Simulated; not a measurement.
An input:

Input:
```yaml
crystal:
  lattice:
    - [0.0, 2.2068548551, 2.2068548551]
    - [2.2068548551, 0.0, 2.2068548551]
    - [2.2068548551, 2.2068548551, 0.0]
  atoms:
    - { symbol: C, position: [0.0, 0.0, 0.0] }
    - { symbol: Ta, position: [0.5, 0.5, 0.5] }
kpoints:
  mp_grid: { grid: [16, 16, 16] }
  band_path:
    path:
      - [[0.0, 0.0, 0.0], [0.5, 0.0, 0.5], [0.625, 0.25, 0.625]]  # Γ-X-U
      - [[0.375, 0.375, 0.75], [0.0, 0.0, 0.0], [0.5, 0.5, 0.5], [0.5, 0.25, 0.75], [0.5, 0.0, 0.5]]  # K-Γ-L-W-X
    npoints: 18
basis: { xc_grid: 2 }
hamiltonian:
  xc: lda
  pseudopotentials: { kind: paw }
scf:
  n_extra_bands: 8
  convergence: { dr2_threshold: 0.0000000001 }
  occupations: { method: gaussian, width: 0.05 }
checkpoint: { write: metal.run }
output:
  forces: true
  stress: true
  eigenvalues: true
  cutoff_correction: 700 eV
  dos:
    e_range: [-15.0, 12.0]
    de: 0.05
    nscf_kmesh: { grid: [24, 24, 24] }
    projected: { site_lists: { cell: [C, Ta] } }
```

Q: How many symmetry operations and irreducible k-points will the run report?

A: 48 operations, 145 of 4096 k-points.

Q: With a cutoff of 420 eV, how many plane waves at Γ?

A: 411.

It took around 19 core-seconds (rough) on shared server cores.

Space group Fm-3m (rock salt). The cell was relaxed with LDA under the symmetry of its start; of distortions, only those at the zone centre were tested. The run is not spin-polarised. Scalar-relativistic: spin–orbit coupling is off unless named, which matters more the heavier the elements.

Potentials: the later of the program's two PAW sets.

The program is a plane-wave DFT code.
